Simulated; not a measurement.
Input file for the program:

Input:
```yaml
crystal:
  lattice:
    - [2.0059938164, 1.1581610699, 6.5497316606]
    - [-2.0059938164, 1.1581610699, 6.5497316606]
    - [0.0, -2.3163221398, 6.5497316606]
  atoms:
    - { symbol: Al, position: [0.9997084278, 0.9997084278, 0.9997084278] }
    - { symbol: Ga, position: [0.5002006272, 0.5002006272, 0.5002006272] }
    - { symbol: As, position: [0.1248727225, 0.1248727225, 0.1248727225] }
    - { symbol: As, position: [0.6252352226, 0.6252352226, 0.6252352226] }
kpoints:
  mp_grid: { grid: [8, 8, 8] }
  band_path:
    path:
      - [[0.0, 0.0, 0.0], [0.5, 0.5, 0.5], [0.8124884412, 0.1875115588, 0.5]]  # Γ-T-H_2
      - [[0.5, -0.1875115588, 0.1875115588], [0.5, 0.0, 0.0], [0.0, 0.0, 0.0], [0.3437557794, -0.3437557794, 0.0]]  # H_0-L-Γ-S_0
      - [[0.6562442206, 0.0, 0.3437557794], [0.5, 0.0, 0.5], [0.0, 0.0, 0.0]]  # S_2-F-Γ
      - [VBM, CBM]
    npoints: 16
hamiltonian:
  xc: r2scan
  pseudopotentials: { kind: paw }
scf:
  n_extra_bands: 8
  convergence: { dr2_threshold: 0.0000000001 }
  occupations: { method: fixed }
checkpoint: { write: static.run }
output:
  forces: true
  stress: true
  eigenvalues: true
  cutoff_correction: 700 eV
  dos:
    e_range: [-15.0, 12.0]
    de: 0.05
    nscf_kmesh: { grid: [12, 12, 12] }
    projected: { site_lists: { cell: [Al, As, Ga] } }
```

Output (shortened):

```
basis.fft_grid_basis auto: the FFT boxes are laid along the combinations [[1, 0, -1], [0, 1, -1], [0, 0, 1]] of the cell's own vectors, 4.012, 4.012 and 6.947 …
Pseudopotential: Al, paw, valence charge 3
Pseudopotential: Ga, paw, valence charge 13
Pseudopotential: As, paw, valence charge 15
Functional definition: r2SCAN
Crystal: 4 atoms, lattice volume = 91.301 Å³
Basis set: ecut = 500 eV, 2345 PW (Γ), FFT grids on a1−a3, a2−a3, a3, exchange–correlation on 120×120×216 points (64 copies of the dense FFT grid, shifted against one another)
Bands: 31, of which v1, the nominal top of the filled ones, is band 23 counted from 1 (22 counted from 0)
Symmetry: 6 space group operations
Space group: R3m (ITA 160), of the structure as read, at distance tolerance 4.5e-5 Å
k-points: 65 of 512 (time reversal used)
SCF iter   1: F=—  HF=-14061.959854 eV  |F-HF|=—  |Δ(HF+E_count)|=         —  Δρ=6.10e-3  dr2=2.51e-2  dr2_τ=1.31e-2  ethr=1.77e-3  ⟨swp⟩=5.0  Hψ=7255  notcnv=0  defer=387
preconditioner: auto → Resta (q_TF=auto, 2.434 Å⁻¹)
SCF iter   2: F=—  HF=-14061.988362 eV  |F-HF|=—  |Δ(HF+E_count)|=   2.85e-2  Δρ=1.99e-3  dr2=4.42e-3  dr2_τ=5.83e-5  ethr=5.45e-5  ⟨swp⟩=2.8  Hψ=4235  notcnv=0  defer=390
SCF iter   3: F=—  HF=-14061.987673 eV  |F-HF|=—  |Δ(HF+E_count)|=   6.89e-4  Δρ=1.50e-3  dr2=1.64e-3  dr2_τ=1.25e-5  ethr=9.61e-6  ⟨swp⟩=2.0  Hψ=2834  notcnv=0  defer=390
SCF iter   4: F=—  HF=-14061.987609 eV  |F-HF|=—  |Δ(HF+E_count)|=   6.36e-5  Δρ=2.39e-4  dr2=4.50e-5  dr2_τ=1.67e-6  ethr=3.57e-6  ⟨swp⟩=2.6  Hψ=3187  notcnv=0  defer=390
SCF iter   5: F=—  HF=-14061.987597 eV  |F-HF|=—  |Δ(HF+E_count)|=   1.22e-5  Δρ=1.19e-4  dr2=1.14e-5  dr2_τ=2.02e-7  ethr=9.78e-8  ⟨swp⟩=2.0  Hψ=3354  notcnv=0  defer=238
SCF iter   6: F=—  HF=-14061.987602 eV  |F-HF|=—  |Δ(HF+E_count)|=   4.74e-6  Δρ=3.39e-5  dr2=1.79e-6  dr2_τ=1.85e-8  ethr=2.48e-8  ⟨swp⟩=2.6  Hψ=2577  notcnv=0  defer=156
SCF iter   7: F=—  HF=-14061.987602 eV  |F-HF|=—  |Δ(HF+E_count)|=   2.06e-7  Δρ=1.04e-5  dr2=1.56e-7  dr2_τ=8.03e-10  ethr=3.89e-9  ⟨swp⟩=2.0  Hψ=2251  notcnv=0  defer=156
SCF iter   8: F=—  HF=-14061.987602 eV  |F-HF|=—  |Δ(HF+E_count)|=   5.15e-8  Δρ=2.49e-6  dr2=8.36e-9  dr2_τ=1.56e-10  ethr=3.38e-10  ⟨swp⟩=2.0  Hψ=3029  notcnv=0  defer=156
SCF iter  11: F=-14061.987602 eV  HF=-14061.987602 eV  |F-HF|=3.64e-12  |Δ(HF+E_count)|=  8.73e-11  Δρ=7.79e-8  dr2=4.86e-12  dr2_τ=7.01e-14  ethr=1.00e-12  ⟨swp⟩=4.1  Hψ=6767  notcnv=0
SCF 1 converged in 11 iterations: F = -14061.987602 eV  dr2 = 4.86e-12
NSCF: frozen V_eff on 32 k-points
NSCF: frozen V_eff on 32 k-points
NSCF: frozen V_eff on 32 k-points
NSCF: frozen V_eff on 32 k-points
NSCF: frozen V_eff on 25 k-points
NSCF: frozen V_eff on 3 k-points
NSCF: frozen V_eff on 3 k-points
NSCF: frozen V_eff on 3 k-points
NSCF: frozen V_eff on 3 k-points
NSCF: frozen V_eff on 3 k-points
NSCF: frozen V_eff on 3 k-points
NSCF: frozen V_eff on 132 k-points
NSCF: frozen V_eff on 189 k-points
SCF converged after 11 iterations
Free energy (F): -14061.987602 eV
Harris-Foulkes:  -14061.987602 eV  (|F-HF|=3.64e-12)
Internal energy: -14061.987602 eV  (E = F + TS)
E sigma→0 (E₀):  -14061.987602 eV
Estimated correction to a cutoff of 700 eV: -0.002492 eV
Fermi energy:    6.952050 eV
--- Per-component energies (eV) ---
  E_band       = -619.163863
  E_kinetic    = 345.222428
  E_local      = -6404.303236  (includes V_loc(G=0)·N_el)
  E_nonlocal   = -902.922672
  E_hartree    = 3289.645551
  E_xc         = -247.700599
  E_vxc        = -259.399025  (∫ρ·V_xc dr)
  E_paw        = -6173.476826  (= ΣΔE_a)
  E_vpaw       = 9.901389  (= ΣTr[D̂ρ^β])
  E_aug_tail   = -0.000050  (compensation charges beyond the density's cutoff)
  E_vtau       = 13.046147  (kinetic-family band-sum trace: ∫τ·v_τ [+ j·A + Jᵃ·Aᵃ] dr)
  E_ewald      = -3964.824204
  E_core_change = -3.627993  (= ΣΔE_core)
  E_smearing   =  0.000000  (= −TS)
  E_closure    = 0.000000  (closes the sum)
  Σ components = -14061.987602   (vs F -14061.987602, Δ=0.00e0)
  [band-id]    e_kinetic+e_local+e_nonlocal+2·e_hartree+e_vxc+e_vpaw+e_augmentation_tail+e_vtau = -619.163918   (vs E_band -619.163863, Δ=-5.53e-5)
--- Forces (eV/Å), atoms counted from 1 ---
  atom   1  Al     0.00000000     0.00000000    -0.00167068
  atom   2  Ga     0.00000000     0.00000000    -0.00096545
  atom   3  As     0.00000000     0.00000000     0.00141613
  atom   4  As     0.00000000     0.00000000     0.00123409
  max |Σ_I F_I| component: 1.41e-5 eV/Å
--- Stress (GPa, compression-positive) ---
        0.003022       0.000000       0.000000
        0.000000       0.003022       0.000000
        0.000000       0.000000      -0.005167
  P = ⅓ Tr σ = 0.0003 GPa (0.003 kbar)
--- Band table (eV; the first three rows and the last of 65) ---
  k-point 0: bands = ["-28.5174", "-28.5174", "-28.4947", "-28.4911", "-28.4911", "-28.3581", "-28.3447", "-28.3447", "-28.3260", "-28.3260", "-8.1000", "-8.0456", "-8.0456", "-7.9729", "-7.9729", "-5.7786", "-4.1121", "0.7261", "5.9089", "5.9089", "6.9277", …
  k-point 1: bands = ["-28.5174", "-28.5171", "-28.4946", "-28.4911", "-28.4911", "-28.3579", "-28.3448", "-28.3447", "-28.3260", "-28.3258", "-8.1009", "-8.0502", "-8.0414", "-7.9750", "-7.9724", "-5.6171", "-4.0128", "0.8431", "4.8615", "5.5480", "5.7190", …
  k-point 2: bands = ["-28.5174", "-28.5166", "-28.4943", "-28.4913", "-28.4911", "-28.3576", "-28.3450", "-28.3447", "-28.3260", "-28.3252", "-8.1096", "-8.0539", "-8.0320", "-7.9798", "-7.9707", "-5.1585", "-3.7696", "1.0587", "3.4766", "3.7460", "5.3470", …
  k-point 64: bands = ["-28.5174", "-28.5174", "-28.4947", "-28.4911", "-28.4911", "-28.3581", "-28.3447", "-28.3447", "-28.3260", "-28.3260", "-8.1020", "-8.0456", "-8.0456", "-7.9728", "-7.9728", "-5.2640", "-4.9520", "2.8448", "3.4864", "6.1901", "6.1901", …
```

Cost: very roughly 2.0 core-minutes on shared cores.

The workflow started from a Materials Project entry (that database holds measured and hypothetical structures alike); the Crystallography Open Database copy checked does not list it. With Al and Ga taken as one species the cell has the higher symmetry F-43m, so it may be an ordered model of a mixed-site phase. Whether it is the stable phase at ambient conditions was not checked. Symmetry was held in the r²SCAN relaxation; whether a distortion lowers the energy is not shown. Scalar-relativistic: spin–orbit coupling is off unless named, which matters more the heavier the elements.

Potentials: the later of the program's two PAW sets.

The program is a plane-wave DFT code.
